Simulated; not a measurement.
W2CS2:
```
CELL_PARAMETERS angstrom
      3.26608     0.00000     0.00000
     -1.63304     2.82851     0.00000
      0.00000     0.00000    37.00000
ATOMIC_POSITIONS crystal
  S  0.33333 0.66667 0.42840
  W  0.66667 0.33333 0.47166
  C  0.00000 0.00000 0.50000
  W  0.33333 0.66667 0.52834
  S  0.66667 0.33333 0.57160
```
Free-standing layer in the xy plane with vacuum along z and no interaction between images.

Relaxed with r²SCAN+D4. Special points in fractions of this cell's reciprocal vectors: Γ (0.000, 0.000, 0.000); M (0.500, 0.000, 0.000); K (0.333, 0.333, 0.000).

**Question.** List the band energies nearest the Fermi level at these points for the unnamed program at the r²SCAN+D4 level (PAW).

**Answer.** In eV from the Fermi level; about four levels below and three above (degenerate sets whole), none deeper than 8.9 eV; points with the same levels are listed once.

| k | below | above |
|---|---|---|
| Γ | -2.75 -2.75 -2.74 -0.89 -0.79 -0.79 | 0.89 0.89 1.30 |
| M | -3.42 -3.33 -3.18 -2.39 | 0.23 0.89 1.48 |
| K | -4.37 -4.37 -0.76 -0.76 -0.49 | 1.79 1.79 2.74 |

Space group P-3m1 (M2XT2 MXene (fcc sites)-type). The layer was typed in or built on a layer type; whether it exists free-standing was not checked. Symmetry was held in the r²SCAN+D4 relaxation; whether a distortion lowers the energy is not shown. No spin polarisation was allowed. Scalar-relativistic: spin–orbit coupling is off unless named, which matters more the heavier the elements.

Potentials: the later of the program's two PAW sets.
